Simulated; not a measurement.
With r²SCAN in a plane-wave PAW code, CeTaN$_{3}$ in the trigonal phase (R3c; Ce on 6a, Ta on 6a, N on 18b) relaxes to a = 5.653 Å, c = 13.943 Å. Ta has 6 nearest neighbours from 2.00 Å (octahedral). Against the elements it lies at -1.51 eV/atom, with no fitted shifts.

The Kohn–Sham gap is 1.16 eV (smallest direct gap 1.17 eV). Gap from r²SCAN with spin–orbit coupling: 1.03 eV. Electrons at the band edge weigh 1.5, 4.0, 18 mₑ (principal values). The hole mass is 0.43, 0.69, 2.1 mₑ (principal values). The magnetic state found is non-magnetic (starting moments vanished).

An equation-of-state fit gives a bulk modulus of 188 GPa. Bader charges are Ce +2.10, Ta +2.63, N -1.58 e.

The start of the workflow was typed in or built on a structure type; neither database checked (COD, Materials Project) lists it. Its standing as an ambient phase is unchecked. The r²SCAN relaxation kept the symmetry of its start; its stability against distortions is not shown here. The workflow began spin-polarised and lost its moments. The 4f shell is in the valence. No Hubbard U is applied. The references are the lowest solids computed at this level, not always the standard phases (solids in place of the gases). Spin–orbit coupling is left out wherever it is not named.

Potentials: the earlier of the program's two PAW sets. The files were generated under PBE; for other functionals the program regenerates the frozen cores, and for LDA and PBEsol the local potential too.
